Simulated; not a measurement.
Nb₃Ir:
```
Nb3Ir
1.0
    4.05674     0.00000     0.00000
    0.00000     4.05674     0.00000
    0.00000     0.00000     4.05674
Nb Ir
3 1
Direct
  0.00000   0.50000   0.50000
  0.50000   0.50000   0.00000
  0.50000   0.00000   0.50000
  0.00000   0.00000   0.00000
```

Relaxed with PBEsol. Special points in fractions of this cell's reciprocal vectors: Γ (0.000, 0.000, 0.000); X (0.000, 0.500, 0.000); M (0.500, 0.500, 0.000); R (0.500, 0.500, 0.500).

Q: List the band energies nearest the Fermi level at these points for DFT-PBEsol with PAW potentials.

A: In eV from the Fermi level; about four levels below and three above (degenerate sets whole), none deeper than 8.9 eV; points with the same levels are listed once.

```csv
k,below,above
Γ,-4.49 -4.49 -4.49 -0.82 -0.82 -0.82,1.48 1.48 3.65 3.65 3.65
X,-2.25 -1.72 -1.48 -1.48,0.72 0.99 0.99
M,-1.34 -1.25 -1.25 -1.22,1.37 1.37 1.43 1.43
R,-1.09 -1.09 -1.09 -0.12 -0.12 -0.12,1.15 1.15 1.15
```

Space group Pm-3m (Cu3Au type). A made-up cell: these elements were put on the sites of a structure type; neither database checked (COD, Materials Project) lists it. COD files the formula under space group No. 223. Its standing as an ambient phase is unchecked. Symmetry was held in the PBEsol relaxation. At this level the phase is mechanically unstable. No spin polarisation was allowed. Spin–orbit coupling is left out wherever it is not named.

Potentials: the earlier of the program's two PAW sets. The files were generated under PBE; for other functionals the program regenerates the frozen cores, and for LDA and PBEsol the local potential too.
